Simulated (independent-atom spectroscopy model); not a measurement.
## NaTiFeO₄: photoelectron survey

Material: NaTiFeO₄, density 4.119 g/cm³ (from a DFT-relaxed cell). Simulated without chemical shifts from Dirac-Slater cross sections, dipole angular factors and TPP-2M paths; analyser transmission is flat. The TPP-2M gap parameter is set to 0, which shortens the paths if the solid is an insulator. Listed are full shells bound by more than 14 eV, with kinetic energy above 150 eV and area above 1 % of the strongest (a doublet is listed only if both partners pass the cuts on binding and kinetic energy, and then whole if its stronger partner passes 1 %); Auger lines and the 2s levels of N, O and F are left out, and shallow levels are bands in real solids.

Conditions: photon energy 1486.7 eV, 90° between source and analyser.

```csv
binding energy (eV),assignment,relative intensity
30.5,Na 2p,1.8
32.6,Ti 3p,8.5
52.7,Fe 3p,17.7
58.7,Ti 3s,5.5
63.5,Na 2s,4.9
91.3,Fe 3s,8.5
453.8,Ti 2p3/2,41.8
460.2,Ti 2p1/2,21.5
532.0,O 1s,100.0
560.9,Ti 2s,27.5
706.8,Fe 2p3/2,70.5
719.9,Fe 2p1/2,36.0
844.6,Fe 2s,29.4
1070.8,Na 1s,41.2
```
